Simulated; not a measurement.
BaTiO₃:
```xyz
5
Lattice="2.7878 1.6095 2.2803 -2.7878 1.6095 2.2803 0.0000 -3.2190 2.2803" Properties=species:S:1:pos:R:3 pbc="T T T"
Ba     0.0000     0.0000     6.8336
Ti     0.0000     0.0000     3.4729
O     -1.3821     0.7980     4.4796
O      0.0000    -1.5959     4.4796
O      1.3821     0.7980     4.4796
```

Relaxed with LDA. Special points in fractions of this cell's reciprocal vectors: Γ (0.000, 0.000, 0.000); T (0.500, 0.500, 0.500); H2 (0.501, 0.499, 0.500); H0 (0.500, -0.499, 0.499); L (0.500, 0.000, 0.000); S0 (0.499, -0.499, 0.000); S2 (0.501, 0.000, 0.499); F (0.500, 0.000, 0.500).

### Question
List the band energies nearest the valence-band maximum at these points for plane-wave PAW LDA.

### Answer
In eV from the valence-band maximum; about four levels below and three above (degenerate sets whole), none deeper than 8.9 eV; points with the same levels are listed once.

```
k                     below           above
--  -----------------------  --------------
Γ   -1.19 -0.30 -0.20 -0.20  2.15 2.15 2.27
T    -2.27 -0.01 -0.01 0.00  4.54 4.62 4.62
L   -1.84 -1.73 -0.82 -0.73  2.32 3.87 3.93
S0  -1.62 -0.81 -0.78 -0.05  3.93 3.94 4.32
```

Space group R3m. This is a known low-temperature phase of the composition, computed here at zero pressure and temperature. Symmetry was held in the LDA relaxation; phonons on a q-mesh show no instability. No spin polarisation was allowed. Spin–orbit coupling is left out wherever it is not named.

Potentials: the later of the program's two PAW sets.
